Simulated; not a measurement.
The relaxed structure here is a generated cell of Cd: the first start was made by a random draw of sites in a space group, and the end was not matched to a known phase here, so it may be hypothetical. Known forms of Cd include space group No. 194.

The end point of a relaxation of Cd. Space group P4₂/mmc (No. 131). The numbers are results of r2SCAN (plane waves to 500 eV, PAW, scalar-relativistic), not measurements.

Space group P4₂/mmc (No. 131); a = b = 5.466 Å, c = 5.407 Å, α = β = γ = 90.00°

| atom | site | symmetry | x | y | z |
|---|---|---|---|---|---|
| Cd | 2d | mmm. | 0.5000 | 0.0000 | 0.0000 |
| Cd | 2a | mmm. | 0.0000 | 0.0000 | 0.0000 |

- Volume per atom = 40.38 Å³
- Band gap = zero (metallic)
- Density of states at the Fermi level = about 0.38 states/eV/atom (0.05 eV Fermi–Dirac broadening, 9×9×9 k-mesh)
- Shortest distances = Cd–Cd 2.70 Å
- k-mesh = 9×9×9

Band energies at high-symmetry points (eV from the Fermi level; labels of this space group; no spin-orbit coupling), from −5 eV up to 4.3 eV:

```csv
point,energies
Γ,-1.85 -0.69 -0.55 -0.55 0.94 2.34 3.61 3.61
X,-3.88 -0.72 -0.10 -0.04 1.68 2.35 3.07 3.09 4.22
M,-3.56 -3.56 0.33 0.71 0.90 3.40 3.40 3.43 3.43
Z,0.56 0.56 0.98 0.98 1.75 1.75 2.87 2.87
R,-4.81 -4.33 -3.26 -0.61 0.72 1.49 3.20 3.23 3.51 4.19
A,-3.93 -3.93 -3.06 -3.06 0.33 0.33 1.65 1.65
```

No spin polarisation in the result.

The run could not lose the symmetry of its start: the end is stationary, and may be a saddle point rather than a minimum.

All atoms sit on sites fixed by symmetry, so only the cell could relax.
